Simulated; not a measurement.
Li2O (anti-fluorite, Fm-3m) at seven volumes, plane-wave PAW r²SCAN, scaled uniformly. One row is withheld.

```
V (Å³/atom)  P (GPa)  gap on the k-mesh (eV)
-----------  -------  ----------------------
7.251              ?                       ?
7.490           6.09                    5.90
7.729           2.82                    5.83
7.968           0.01                    5.77
8.207          -2.42                    5.70
8.446          -4.53                    5.64
8.685          -6.34                    5.55
```

Question: Fit the shown pressures and predict the withheld one.

Answer: P = (3/2)B₀(x^(7/2) − x^(5/2))[1 + (3/4)(B′ − 4)(x − 1)] with x = (V₀/V)^(2/3). Least squares on the six rows gives V₀ = 7.969 Å³/atom, B₀ = 87.1 GPa, B′ = 3.89. At V = 7.251, x = 1.0650 and P = 9.88 GPa. The run itself gave 9.88 GPa.

Question: Do the same for the gap.

Answer: A parabola in y = ln(V/V₀) gives E_g = 5.77 + (-2.2)y + (-3)y² eV; at y = -0.0944 that is 5.95 eV. The run gave 5.97 eV.

The r²SCAN relaxation kept the symmetry of its start.

Potentials: the later of the program's two PAW sets.
